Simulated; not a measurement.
# K2Cl and its competing phases

Level of theory: DFT PBE, scalar-relativistic, plane waves, PAW. All cells share a 420 eV cutoff and Γ-centred k meshes spaced at most about 0.3 Å⁻¹ (about 0.25 or finer for metals, 2π included). No spin polarisation.

Energies over the elements count from the elements' standard structures at the same level (Cl₂ as a molecule), with no fitted energy shifts.

All energies are static (0 K, no zero-point motion). In K2Cl Fm-3m an odd number of electrons in the primitive cell allows no gap without spin; a larger cell or a magnetic state could open one. A magnetic state wasn't ruled out in cells without spin, among them K2Cl Fm-3m.

The competitors are the elements and 2 reference phases of this chemical system (from databases or known types: KCl, KCl3), relaxed at the same level; other known phases may be missing.

The candidate was reached from: random cell.

Space group Fm-3m (No. 225). a = 8.053 Å, b = 8.053 Å, c = 8.053 Å, α = 90.00°, β = 90.00°, γ = 90.00°
```
atom  site  symmetry       x       y       z
   K    8c      -43m  0.2500  0.2500  0.7500
  Cl    4b      m-3m  0.5000  0.0000  0.0000
```

**Question.** Is it stable, and against what?

**Answer.** Not stable. Its formation energy is -1.082 eV/atom. The lowest competing mixture at this composition is this:

```tsv
phase	space group	source	share of atoms	ΔE_f (eV/atom)
K	-	element	0.3333	-0.0013
KCl	Fm-3m (No. 225)	COD	0.6667	-1.999
```

The lowest database cell of K (-0.0013) lies slightly below the reference, hence the non-zero entry.

The mixture lies at -1.333 eV/atom, and the candidate lies 0.25 eV/atom above it. The candidate matches no cell in the subsets of the Crystallography Open Database and the Materials Project at hand. A phase this far over the hull is unlikely to be made. It has the anti-fluorite type.
